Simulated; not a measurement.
C: a form to analyse

This cell was written in a non-standard basis with a shifted origin.

```
C
1.0
    3.01018     3.01018     3.01018
    3.01018     1.50509     1.50509
   -1.50509     1.50509     0.00000
C
1
Direct
  0.00194   0.71836   0.74512
```

Question: Reduce this cell to its standard setting and name the space group.

Answer: Cubic, point group m-3m, Pearson symbol cF4, fcc (Cu type) structure; the primitive cell holds 1 atom. Sites, in one of the equivalent choices of origin:

Space group Fm-3m (No. 225); a = 3.0102 Å, b = 3.0102 Å, c = 3.0102 Å, α = 90.00°, β = 90.00°, γ = 90.00°

```tsv
atom	site	symmetry	x	y	z
C	4a	m-3m	0.0000	0.0000	0.0000
```

Cell and atoms are relaxed ones (LDA, not spin-polarised, no dispersion term). This is a model phase: the elements were set into a structure type, and it need not exist. Worked out with spglib and pymatgen to 0.01 Å.
